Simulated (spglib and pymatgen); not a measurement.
```
BaS
1.0
    0.00000     3.22568     3.22568
    3.22568     0.00000     3.22568
    3.22568     3.22568     0.00000
Ba S
1 1
Direct
  0.00000   0.00000   0.00000
  0.50000   0.50000   0.50000
```

### Question
Reduce this cell to its standard setting and name the space group.

### Answer
Cubic, point group m-3m, Pearson symbol cF8, rock salt structure; the primitive cell holds 2 atoms. Sites, in one of the equivalent choices of origin:

Space group Fm-3m (No. 225); a = b = c = 6.4514 Å, α = β = γ = 90.00°

```json
[
 {"atom": "Ba", "site": "4a", "symmetry": "m-3m", "x": "0.0000", "y": "0.0000", "z": "0.0000"},
 {"atom": "S", "site": "4b", "symmetry": "m-3m", "x": "0.5000", "y": "0.5000", "z": "0.5000"}
]
```

Structure: Materials Project mp-1500, relaxed with DFT. Analysis: spglib and pymatgen, 0.01 Å.
